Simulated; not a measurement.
Slab of bcc Ca (100), 6 layers

The slab is cut from the bcc crystal, which needn't be the stable phase, as relaxed on PAW files (42.17 Å³/atom), with 20 Å of vacuum and a dipole correction:

```
Ca
1.0
     4.38552    0.00000    0.00000
     0.00000    4.38552    0.00000
     0.00000    0.00000   30.96380
Ca
6
Direct
  0.25000 0.25000 0.32296
  0.75000 0.75000 0.39377
  0.25000 0.25000 0.46459
  0.75000 0.75000 0.53541
  0.25000 0.25000 0.60623
  0.75000 0.75000 0.67704
```

Computed with an electronic-structure code; functional PBE, scalar-relativistic. Settings: a Γ-centred 9×9×1 k mesh, Fermi–Dirac smearing of 0.05 eV, no spin polarisation. Methods: LAPW: all electrons, basis error target 1 meV/atom; PAW: frozen-core files, cutoff 420 eV.

The bulk energy comes from a cell in the slab's orientation on a 9×9×9 mesh. The surface energy is (E(slab) − N·E(bulk))/2A at zero smearing, the mean of both faces; thin slabs carry quantum-size effects.

The cell is 1×1, so reconstructions are forbidden.

Task: As cut, the LAPW slab lies 1.116 eV above 6 atoms of bulk. What surface energy is that?

Result: Over two faces of 19.23 Å² it is 29.0 meV/Å², and times 16.02 J/m² per eV/Å² that gives γ = 0.465 J/m².

Task: What do relaxation and the other method give, and what work function comes out?

Result: 

```tsv
method	γ as cut (J/m²)	γ relaxed (J/m²)	Φ as cut (eV)	Φ relaxed (eV)
LAPW	0.465	0.464	2.76	2.76
PAW	0.465	0.463	2.76	2.76
```

Task: How do the spacings between the planes relax?

Result: From the bottom face up: d12 +1.4 % of 2.193 Å, d23 -2.1 % of 2.193 Å, d34 +0.2 % of 2.193 Å, d45 -2.1 % of 2.193 Å, d56 +1.4 % of 2.193 Å.

Task: In the relaxed 1×1 cell, replace the outer, then the middle Ca by Sc, which changes a whole layer. What shift does this Z+1 picture give?

Result: E(outer) − E(middle) = +0.67 eV by LAPW and +0.67 eV by PAW; a positive value puts the surface line at higher binding energy.

Time and hardware: 10 timed runs behind this (inputs of 2 to 6 atoms) took 0.51 to 15 s of wall time each (median 6.9 s), on 2 threads of AMD EPYC 9R45 (Zen 5). Launch command: `dft run input.yaml --threads 2 --pin off --max-ram 4096MiB --backend cpu --events-out ev --progress --plain --runs-dir out`. The hosts were shared, so the times are rough. The program was a development build.
